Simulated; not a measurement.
How much energy warms a nanoscale cell?

A comparison from first-principles data. The energy that a pulse needs to warm a small volume, and the thermal time constant, scale with heat capacity per volume.

The yardstick is α-quartz SiO2. A cube of 10 nm edge is warmed by 50 K from 300 K, with the heat capacity held at its 300 K value. All rows have a gap.

### Data

Methods, by column: C_V, highest phonon, zero-point energy, vibrational entropy: r²SCAN, harmonic phonons over the whole zone; volume per atom: r²SCAN, relaxed cell. The D4 dispersion term is added in values of the rows TiS2.

The figures follow from the printed values by these rules: share of the Dulong–Petit value = C_V/24.94; C per volume = C_V/(0.6022 V); energy = C per volume × edge³ × ΔT, with 1 nm³ = 10⁻²¹ cm³.

| crystal | C_V at 300 K (J/(K·mol of atoms)) | V (Å³/atom) | highest phonon (cm⁻¹) | zero-point energy (meV/atom) | vibrational entropy at 300 K (J/(K·mol of atoms)) | share of 3R (%) | C per volume (J/(K·cm³)) | energy (fJ) |
|---|---|---|---|---|---|---|---|---|
| α-quartz SiO2, reference | 14.7 | 12.62 | 1242 | 105 | 13.9 | 59 | 1.934 | 0.097 |
| CdO (rock salt) | 22.2 | 13.03 | 485 | 43 | 28.0 | 89 | 2.829 | 0.14 |
| α-cristobalite SiO2 | 14.7 | 14.33 | 1246 | 105 | 14.4 | 59 | 1.703 | 0.085 |
| TiS2 (CdI2 type) | 22.2 | 19.49 | 402 | 42 | 28.0 | 89 | 1.891 | 0.095 |
| 4H-CdS | 23.2 | 25.39 | 297 | 32 | 36.6 | 93 | 1.517 | 0.076 |
| Si (diamond type) | 19.7 | 20.17 | 518 | 63 | 18.8 | 79 | 1.622 | 0.081 |

Started from generated or typed cells, with no claim that the phase is known: 4H-CdS. Runs started from generated or typed cells of the structure named: CdO; TiS2; Si. Spin–orbit coupling is left out unless named.

### Worked example

For CdO, step by step:

share of 3R: 100 × 22.2/24.94 = 89 %; heat capacity per volume: 22.2/(0.6022 × 13.03) = 2.829 J/(K·cm³); energy: 2.829 × 10³ × 50 × 10⁻⁶ = 0.14 fJ.

### Result

By heat capacity per volume (lowest first): 4H-CdS (1.517 ± 0.057), Si (1.622 ± 0.061) ≈ α-cristobalite SiO2 (1.703 ± 0.064), TiS2 (1.891 ± 0.071) ≈ α-quartz SiO2 (1.934 ± 0.072), CdO (2.829 ± 0.11). The ± follows from allowances picked for this note (C_V 2 %, volume per atom 1 %, 3 % for the model), carried to first order and added in quadrature; ≈ joins neighbours closer than their two ± added in quadrature. 3 of the 5 others clearly beat the reference on this figure.

Heat capacity per volume falls with volume per atom in these rows (rank correlation −0.89 over 6 rows). Near the classical limit every atom holds 3k_B, so the number of atoms per volume decides. That holds only in part here: the SiO2 rows reach just 59 % of 3R at 300 K, which is why α-quartz lies below CdO despite its smaller volume per atom.

### Caveats

Constant-volume harmonic values; C_P is higher, by little in stiff crystals and by several percent in soft ones. Where several phases of a formula are at hand, those over 0.1 eV/atom above the lowest were not drawn (by r²SCAN where it compared them, else by the largest value; a layered or molecular lowest phase counts only with a dispersion term); other phases could lie lower still. The rows are a sample and no shortlist: familiar crystals first, some related and some not, whatever their agreement with measurement; tables with many equal figures were not kept. Limits of the draw: crystals with a gap; no unfamiliar magnets, and cubic perovskites only if shown or known to be stable. As a rule kept out of such tables: 4f compounds, open-shell compounds run without a Hubbard term, cells found unstable in the tests at hand, cells close to a higher symmetry, and runs set to a pressure or over 12 % in volume from the crystal's fullest run.
